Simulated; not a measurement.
MoS (CsCl type, Pm-3m) at seven volumes, DFT-PBEsol with PAW potentials, scaled uniformly. One row is withheld.

```tsv
V (Å³/atom)	P (GPa)
11.926	28.37
12.319	?
12.713	7.87
13.106	0.00
13.499	-6.62
13.892	-12.20
14.285	-16.88
```

**Question.** Fit the shown pressures and predict the withheld one.

**Answer.** Third-order Birch–Murnaghan: P = (3/2)B₀(x^(7/2) − x^(5/2))[1 + (3/4)(B′ − 4)(x − 1)] with x = (V₀/V)^(2/3). Least squares on the six rows gives V₀ = 13.106 Å³/atom, B₀ = 240.3 GPa, B′ = 4.74. At V = 12.319, x = 1.0421 and P = 17.24 GPa. The run itself gave 17.23 GPa.

A made-up cell: these elements were put on the sites of a structure type; neither database checked (COD, Materials Project) lists it. Its standing as an ambient phase is unchecked. The cell was relaxed with PBEsol under the symmetry of its start; whether a distortion lowers the energy is not shown. The run is not spin-polarised.

Potentials: the earlier of the program's two PAW sets. The files were generated under PBE; for other functionals the program regenerates the frozen cores, and for LDA and PBEsol the local potential too.
